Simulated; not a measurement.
HfB₂:
```
CELL_PARAMETERS angstrom
      3.12733     0.00000     0.00000
     -1.56367     2.70835     0.00000
      0.00000     0.00000     3.44679
ATOMIC_POSITIONS crystal
  Hf 0.00000 0.00000 0.00000
  B  0.33333 0.66667 0.50000
  B  0.66667 0.33333 0.50000
```

Relaxed with PBEsol.

Q: Decompose the optical modes at the zone centre into irreducible representations, and say which are infrared and Raman allowed.

A: Point group 6/mmm: Γ_opt = A2u + B1g + E1u + E2g. Infrared: A2u, E1u. Raman: E2g.

Q: Assign frequencies (DFPT, PBEsol in a plane-wave PAW code).

A: E1u 451, A2u 477, B1g 554, E2g 819 cm⁻¹.

Subscripts of B labels follow the axes of the standard setting.

Space group P6/mmm. Symmetry was held in the PBEsol relaxation; of distortions, only those at the zone centre were tested. No spin polarisation was allowed. As this level gives no gap, phonon frequencies hold no LO–TO term and depend on the k-mesh and smearing (Fermi–Dirac, 0.1 eV here). Scalar-relativistic: spin–orbit coupling is off unless named, which matters more the heavier the elements.

Potentials: the later of the program's two PAW sets.
